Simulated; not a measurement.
Input file of a DFT run on PaPt2 with the program:

```yaml
crystal:
  lattice:
    - [-1.7974422343, 1.7974465349, 4.3902720113]
    - [1.7974422343, -1.7974465349, 4.3902720113]
    - [1.7974422343, 1.7974465349, -4.3902720113]
  atoms:
    - { symbol: Pa, position: [0.0, 0.0, 0.0], spin: 0.05 }
    - { symbol: Pt, position: [0.6648768309, 0.6648768309, 0.0] }
    - { symbol: Pt, position: [0.3351231691, 0.3351231691, 0.0] }
basis:
  ecutwfc: 420
  ecutrho_ratio: 4
kpoints:
  mp_grid: { grid: [12, 12, 12] }
hamiltonian:
  xc: lda
scf:
  occupations: { method: gaussian, width: 0.05 }
output:
  forces: true
  stress: true
  eigenvalues: true
  populations: true
magnetization:
  spin_polarized: true
relax:
  f_tol: 0.01
  max_steps: 40
  cell: { stress_tol: 0.1, fix: [volume] }
```

This is a trial structure made by placing the elements on a prototype's sites, so it needn't be the stable form.

Before reading the output: what should come out?

Energy lowered by 0.0 meV/atom, pressure -0.6 GPa, gap on the mesh zero (metallic), no spin moment left (LDA, scalar-relativistic).

What the program printed, in part:

```
band count auto-derived: 34 (N_el = 49.0; filled up to band 25; 30 by the electrons, moments and atoms)
Pseudopotentials: kind: paw
Pseudopotential: Pa, paw, valence charge 13, recommended cutoff 420 eV (normal), Pa.paw
Pseudopotential: Pt, paw, valence charge 18, recommended cutoff 420 eV (normal), Pt.paw
Crystal: 3 atoms, lattice volume = 56.736 Å³
Basis set: ecut = 420 eV, 1083 PW (Γ)
Bands: 34, of which v1, the nominal top of the filled ones, is band 25 counted from 1 (24 counted from 0)
Symmetry: 16 space group operations
Space group: I4/mmm (ITA 139), of the structure as read, at distance tolerance 3.8e-5 Å
Magnetic group: BNS 139.531 (UNI 1191), of the structure as read, at distance tolerance 3.8e-5 Å
k-points: 163 of 1728
Initial density: superposition of atomic densities (chi_scale 0.1, normalization cell, long waves kept (reshape's long-wave potential 0.00 eV rms))
Starting moments: Σ|m| = 0.05 μB on 1 of 3 sites
Initial wavefunctions: pseudopotential atomic-orbital guess
Functional: x = slater, c = lda
```

SCF trace (energy estimate counted from the last row; the run made several SCF loops, for ionic steps, more bands or searches for a lower state, numbered loop.iteration):
```tsv
iteration	ΔE (eV)	density residual (eV)
1.1	-4.723	2.57e1
1.2	-1.062	5.58e0
1.3	0.008	1.77e-1
1.4	1.5e-04	2.17e-2
1.5	-3.6e-05	3.54e-3
1.6	7.4e-05	2.34e-5
1.7	6.1e-05	4.75e-6
1.8	4.1e-05	7.21e-6
1.9	3.5e-05	1.44e-7
1.10	3.5e-05	1.13e-8
1.11	3.5e-05	3.84e-9
2.1	1.0e-06	6.78e-5
2.2	1.8e-05	1.13e-5
…	…	…
4.2	0.000	4.05e-10
4.3	0.000	1.36e-10
4.4	0.000	1.37e-11
4.5	0.000	3.99e-12
```

```
SCF converged after 5 iterations
Magnetization:  0.0000 μB (24.5000 up, 24.5000 down)
Absolute magnetization: 0.0000 μB (∫|ρ↑−ρ↓|, with the PAW one-centre terms)
Per-site moments (μB) at R_I (Å): [(0.00000, 1.20660), (0.00000, 1.19254), (0.00000, 1.19254)]
Free energy (F): -37771.513712 eV
E sigma→0 (E₀):  -37771.512414 eV
Entropy (-TS):   -0.002597 eV (-0.866 meV/atom)
Fermi energy:    21.185360 eV
--- Forces (eV/Å), atoms counted from 1 ---
  atom   1  Pa     0.00000000     0.00000000     0.00000000
  atom   2  Pt     0.00000000     0.00000000    -0.00123590
  atom   3  Pt     0.00000000     0.00000000     0.00123590
--- Stress (GPa, compression-positive) ---
       -0.609422       0.000000       0.000000
        0.000000      -0.609422       0.000000
        0.000000       0.000000      -0.594496
  P = ⅓ Tr σ = -0.6044 GPa (-6.044 kbar)
--- Band table (eV; the first three rows and the last of 326) ---
  k-point 0 ↑: bands = ["-77.6228", "-77.6111", "-31.8323", "-31.7649", "-31.7649", "-31.7053", "-31.6941", "-31.6941", "-21.0413", "2.3349", "2.8928", "2.8928", "12.7998", "15.8437", "16.6499", "16.7863", "16.8692", "17.8452", "17.8452", "17.9944", "17.9944", "17.9988", "18.6401", "19.8186", "20.6013", "21.9193", "21.9193", "22.2880", "22.6470", "22.6470", "22.8269", "22.8597", "22.8597", "22.9904"]
  k-point 1 ↑: bands = ["-77.6225", "-77.6114", "-31.8322", "-31.7663", "-31.7637", "-31.7027", "-31.6995", "-31.6941", "-21.0333", "2.3573", "2.7999", "2.8203", "13.1111", "15.9148", "16.7159", "16.8090", "16.9005", "17.4362", "17.6945", "17.8316", "18.0431", "18.0600", "18.8294", "20.1268", "20.5476", "21.8910", "21.9960", "22.2593", "22.2680", "22.4378", "22.5643", "22.7777", "23.1110", "23.7982"]
  k-point 2 ↑: bands = ["-77.6216", "-77.6121", "-31.8316", "-31.7701", "-31.7593", "-31.7141", "-31.6965", "-31.6940", "-21.0120", "2.4122", "2.5774", "2.6298", "13.8529", "16.1219", "16.3478", "16.7222", "17.2090", "17.2537", "17.3088", "17.8052", "18.1366", "18.2447", "19.1180", "20.5086", "20.5868", "21.7909", "22.0914", "22.1013", "22.1459", "22.2843", "22.4406", "22.5933", "23.5696", "24.2107"]
  k-point 162 ↓: bands = ["-77.6198", "-77.6141", "-31.7895", "-31.7730", "-31.7730", "-31.7511", "-31.6861", "-31.6861", "-21.0290", "2.1521", "2.9216", "2.9216", "14.9060", "15.0826", "15.7792", "16.1188", "16.8762", "16.8762", "16.9274", "17.8912", "18.3492", "18.3492", "18.4886", "19.6369", "21.8615", "21.8615", "22.1442", "22.3153", "22.3411", "22.4427", "22.4427", "22.7776", "25.9889", "25.9889"]
--- Relaxed structure (3 steps of the walk, 3 accepted, 1 SCFs on fresh bases) ---
  F+E_penalty+E_count = -37771.51371193 eV   max|allowed force component| = 1.236e-3 eV/Å   (the final SCF, on the basis selected at the relaxed cell)
  cell:  # Å, volume = 56.7365 Å³
    - [-1.79815, 1.79815, 4.38683]
    - [1.79815, -1.79815, 4.38683]
    - [1.79815, 1.79815, -4.38683]
  atoms:
    - { symbol: Pa, position: [0.00000, 0.00000, 0.00000] }
    - { symbol: Pt, position: [0.66476, 0.66476, 0.00000] }
    - { symbol: Pt, position: [0.33524, 0.33524, 0.00000] }
--- Löwdin populations: 3 sites ---
  site symbol       q [e]    m [muB]
     0     Pa     13.6974     0.0000
     1     Pt     17.5820     0.0000
     2     Pt     17.5820     0.0000
```

It took about 4 core-minutes on a shared host.

For elements this heavy, spin–orbit coupling would shift levels and gaps; it isn't included here. The starting moments died out; a magnetic state reached from other starts isn't excluded.
